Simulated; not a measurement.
Crystals of one structure type (rock salt), relaxed and computed with PBEsol (plane waves, PAW).

| crystal | a (Å) | ΔH_f (eV/atom) | highest Γ mode, no LO–TO term (cm⁻¹) | B₀ by P(V) fit (GPa) |
|---|---|---|---|---|
| AlRu | 4.930 | 0.22 | 335 | 156 |
| ZrRu | 5.287 | 0.10 | 170 | 154 |
| NbRu | 5.134 | 0.43 | 189 | 206 |
| MoRu | … | … | … | … |
| RuW | 5.075 | 1.03 | 92 | 254 |

**Question.** Fill in the missing entries.

**Answer.** 
- MoRu, a (Å): 5.043
- MoRu, ΔH_f (eV/atom): 0.95
- MoRu, highest Γ mode, no LO–TO term (cm⁻¹): 92
- MoRu, B₀ by P(V) fit (GPa): 236

Typed or built starts, not in the databases checked: AlRu, rock salt; ZrRu, rock salt; NbRu, rock salt; MoRu, rock salt; RuW, rock salt. Unstable at this level: AlRu, rock salt; ZrRu, rock salt; NbRu, rock salt; MoRu, rock salt; RuW, rock salt. All cells were relaxed under the symmetry of their starts (and spin orders); stability against distortions was not tested throughout. Named crystals with no word on spin ran without spin polarisation. Spin–orbit coupling is left out wherever it is not named.

Potentials: the earlier of the program's two PAW sets. The files were generated under PBE; for other functionals the program regenerates the frozen cores, and for LDA and PBEsol the local potential too.

Formation energies count from the lowest solids of the elements computed at the same level, not from gases.
